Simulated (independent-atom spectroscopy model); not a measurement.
Model calculation of the angle-resolved photoelectron peak ratio of a uniform film on a substrate, with effective attenuation lengths from TPP-2M inelastic mean free paths (nominal band gaps) corrected for elastic scattering by the single-scattering albedo, Dirac-Hartree-Slater cross sections, magic-angle geometry in the dipole approximation. Angles are from the surface normal. Film SnO₂ (6.32 g/cm³) on GaAs (5.32 g/cm³), photon energy 1486.7 eV, peaks Sn 3d5/2 (film) and Ga 2p3/2 (substrate).

Attenuation lengths: 1.53 nm for the film peak in the film, 0.714 nm for the substrate peak in the film and 0.826 nm in the substrate.

Task: The model is R = R∞·[1 − exp(−d/(L_f cos θ))]/exp(−d/(L_s cos θ)), with L_f and L_s the lengths of the film and substrate peaks in the film, and R∞ = 1.444 the ratio of the two bulk signals. How thick is the film?

| emission angle (°) | film/substrate ratio |
| --- | --- |
| 0 | 28.1 |
| 10 | 29.7 |
| 20 | 35.5 |
| 30 | 49.0 |
| 40 | 83.2 |
| 45 | 121 |
| 50 | 196 |

Result: d = 2.3 nm. At normal emission 1 − exp(−d/L_f) = 0.777 and exp(−d/L_s) = 0.0399, which gives R ≈ 28.1.
